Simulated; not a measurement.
CeTaN₃:
```
CELL_PARAMETERS angstrom
      4.03604     0.00000     0.00000
      0.00000     4.03604     0.00000
      0.00000     0.00000     4.03604
ATOMIC_POSITIONS crystal
  Ce 0.00000 0.00000 0.00000
  Ta 0.50000 0.50000 0.50000
  N  0.50000 0.50000 0.00000
  N  0.50000 0.00000 0.50000
  N  0.00000 0.50000 0.50000
```

Relaxed with r²SCAN. Special points in fractions of this cell's reciprocal vectors: Γ (0.000, 0.000, 0.000); X (0.000, 0.500, 0.000); M (0.500, 0.500, 0.000); R (0.500, 0.500, 0.500).

Task: List the band energies nearest the Fermi level at these points for r²SCAN with spin–orbit coupling in a plane-wave PAW code.

Result: In eV from the Fermi level; about four levels below and three above (degenerate sets whole), none deeper than 8.9 eV; points with the same levels are listed once.

```
k                                below                above
-  -----------------------------------  -------------------
Γ  -1.84 -1.84 -1.84 -1.84 -0.14 -0.14  0.22 0.22 0.22 0.22
X              -0.16 -0.16 -0.02 -0.02  0.06 0.06 0.21 0.21
M              -1.84 -1.84 -1.33 -1.33  0.02 0.02 0.05 0.05
R              -0.49 -0.49 -0.49 -0.49  0.21 0.21 0.21 0.21
```

Space group Pm-3m (cubic perovskite). The start of the workflow was typed in or built on a structure type; neither database checked (COD, Materials Project) lists it. Whether it is the stable phase at ambient conditions was not checked. The r²SCAN relaxation kept the symmetry of its start; whether a distortion lowers the energy is not shown. The workflow began spin-polarised and lost its moments. The 4f shell is in the valence. No Hubbard U is applied. A small band overlap can be real or an error of a semilocal functional. The Fermi level of a semimetal is unsure by some 0.05 eV on such meshes.

Potentials: the later of the program's two PAW sets.
